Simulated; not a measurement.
In DFT-PBE with PAW potentials, NaNbO3 in the cubic perovskite structure (Pm-3m) relaxes to a = 3.976 Å. Na has 12 nearest neighbours from 2.81 Å (cuboctahedral); Nb has 6 nearest neighbours from 1.99 Å (octahedral). Against the elements it lies at -2.47 eV/atom, with no fitted shifts.

The Kohn–Sham gap is 1.65 eV (indirect). The valence maximum lies at R and the conduction minimum at Γ. HSE06 on the same cell gives 2.90 eV. Gap from PBE with spin–orbit coupling: 1.61 eV.

The bulk modulus is 181 GPa. The relaxed-ion elastic constants in GPa are C11 = 403, C12 = 71.2, C44 = 74.6. The elastic constants imply a Debye temperature near 695 K. Perturbation theory gives ε∞ = 6.13. Born charges are Na +1.13, Nb +9.52, O -3.55 e. The phonon dispersion is unstable, down to 204i cm⁻¹. Without the LO–TO term the highest mode at Γ lies at 510 cm⁻¹. Bader charges are Na +0.90, Nb +2.78, O -1.23 e.

This is a known high-temperature phase of the composition, computed here at zero pressure and temperature. Symmetry was held in the PBE relaxation. The run is not spin-polarised. The references are the lowest solids computed at this level, not always the standard phases (solids in place of the gases). Scalar-relativistic: spin–orbit coupling is off unless named, which matters more the heavier the elements.

Potentials: the later of the program's two PAW sets.
